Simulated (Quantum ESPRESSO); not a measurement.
Field gradients of HfO$_{2}$ from a PBE PAW density (pw.x of a modified build of Quantum ESPRESSO, JTH datasets) with the all-electron reconstruction of Petrilli and co-workers. The input of pw.x:

```
&CONTROL
  calculation = 'scf'
  prefix = 'x'
  pseudo_dir = './pseudo'
  outdir = './out'
  tprnfor = .true.
/
&SYSTEM
  ibrav = 0
  nat = 24
  ntyp = 2
  ecutwfc = 45
  ecutrho = 180
  occupations = 'fixed'
  nbnd = 100
/
&ELECTRONS
  conv_thr = 1e-11
/
ATOMIC_SPECIES
Hf 178.490 Hf.GGA_PBE-JTH.UPF
O 15.999 O.GGA_PBE-JTH.UPF
CELL_PARAMETERS angstrom
    5.037750000000     0.000000000000     0.000000000000
    0.000000000000     9.972170000000     0.000000000000
    0.000000000000     0.000000000000     5.202380000000
ATOMIC_POSITIONS crystal
Hf     0.754410000000     0.115420000000     0.464900000000
Hf     0.245590000000     0.884580000000     0.535100000000
Hf     0.745590000000     0.884580000000     0.964900000000
Hf     0.254410000000     0.115420000000     0.035100000000
Hf     0.254410000000     0.384580000000     0.535100000000
Hf     0.745590000000     0.615420000000     0.464900000000
Hf     0.245590000000     0.615420000000     0.035100000000
Hf     0.754410000000     0.384580000000     0.964900000000
O      0.997560000000     0.477140000000     0.261330000000
O      0.002440000000     0.522860000000     0.738670000000
O      0.502440000000     0.522860000000     0.761330000000
O      0.497560000000     0.477140000000     0.238670000000
O      0.497560000000     0.022860000000     0.738670000000
O      0.502440000000     0.977140000000     0.261330000000
O      0.002440000000     0.977140000000     0.238670000000
O      0.997560000000     0.022860000000     0.761330000000
O      0.625800000000     0.289460000000     0.626490000000
O      0.374200000000     0.710540000000     0.373510000000
O      0.874200000000     0.710540000000     0.126490000000
O      0.125800000000     0.289460000000     0.873510000000
O      0.125800000000     0.210540000000     0.373510000000
O      0.874200000000     0.789460000000     0.626490000000
O      0.374200000000     0.789460000000     0.873510000000
O      0.625800000000     0.210540000000     0.126490000000
K_POINTS automatic
5 3 5 0 0 0
```
The geometry is a computed Materials Project entry, not a measured one. It is HfO2 in Pbca; whether this form has been observed was not checked. Stability against distortions was not tested. The run has no spin polarisation.

Vzz is the sum of three terms, each taken along its main axis: the smooth valence density, the ions (nucleus and frozen core) with the augmentation charges of all other spheres, and the all-electron minus smooth density in the atom's own sphere. The split hangs on the datasets.  Cores are frozen. Against all-electron runs on small test molecules, this scheme's |Vzz| missed by −2 to +6 % on O. Hf had no test against all-electron runs. Spin–orbit coupling is left out, a limit on Hf.

```csv
site,smooth valence density,ions and other spheres,own sphere,Vzz (a.u.)
"Hf (atoms 1, 2, 3, 4, 5, 6, …)",0.020,-0.016,[?],[?]
"O1 (atoms 9, 10, 11, 12, 13, 14, …)",-0.053,0.020,[?],[?]
"O2 (atoms 17, 18, 19, 20, 21, 22, …)",0.147,-0.217,[?],[?]
```

Task: Complete the blanks.

Result: 
- Hf (atoms 1, 2, 3, 4, 5, 6, …), own sphere: 1.097
- Hf (atoms 1, 2, 3, 4, 5, 6, …), Vzz (a.u.): 1.101
- O1 (atoms 9, 10, 11, 12, 13, 14, …), own sphere: -0.117
- O1 (atoms 9, 10, 11, 12, 13, 14, …), Vzz (a.u.): -0.150
- O2 (atoms 17, 18, 19, 20, 21, 22, …), own sphere: -0.198
- O2 (atoms 17, 18, 19, 20, 21, 22, …), Vzz (a.u.): -0.268
